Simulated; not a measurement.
A starting guess for Co₃C:

```xyz
4
Lattice="0.0000 2.8006 2.8006 2.8006 0.0000 2.8006 2.8006 2.8006 0.0000" Properties=species:S:1:pos:R:3 pbc="T T T"
C      0.0000     0.0000     0.0000
Co     2.8006     2.8006     2.8006
Co     1.4003     1.4003     1.4003
Co     4.2009     4.2009     4.2009
```
Starting moments (μB, in the order of the atoms C Co Co Co): 0.0 3.0 3.0 3.0.

Problem. What pressure does the unnamed program at the PBEsol level (PAW) find here?

Solution. -30.3 GPa.

Problem. Cell and atoms are relaxed under the start's symmetry. What changes?

Solution. The volume shrinks by 17.4 % and the energy changes by -213 meV/atom; space group Fm-3m. Structure at the end of this first relaxation, on a coarse k-mesh:
```xyz
4
Lattice="0.0000 2.6277 2.6277 2.6277 0.0000 2.6277 2.6277 2.6277 0.0000" Properties=species:S:1:pos:R:3 pbc="T T T"
C      0.0000     0.0000     0.0000
Co     2.6277     2.6277     2.6277
Co     1.3138     1.3138     1.3138
Co     3.9415     3.9415     3.9415
```

The cell is a constructed one: a structure type filled with these elements; neither database checked (COD, Materials Project) lists it. Whether it is the stable phase at ambient conditions was not checked. Symmetry was held in the PBEsol relaxation; its stability against distortions is not shown here. The runs shown start from the moments given; the last run of the workflow is ferromagnetic, chosen from 3 collinear starts compared on coarse meshes (ties went to the first, and starts can fall back to one state), not a proven ground state.

Potentials: the earlier of the program's two PAW sets. The files were generated under PBE; for other functionals the program regenerates the frozen cores, and for LDA and PBEsol the local potential too.
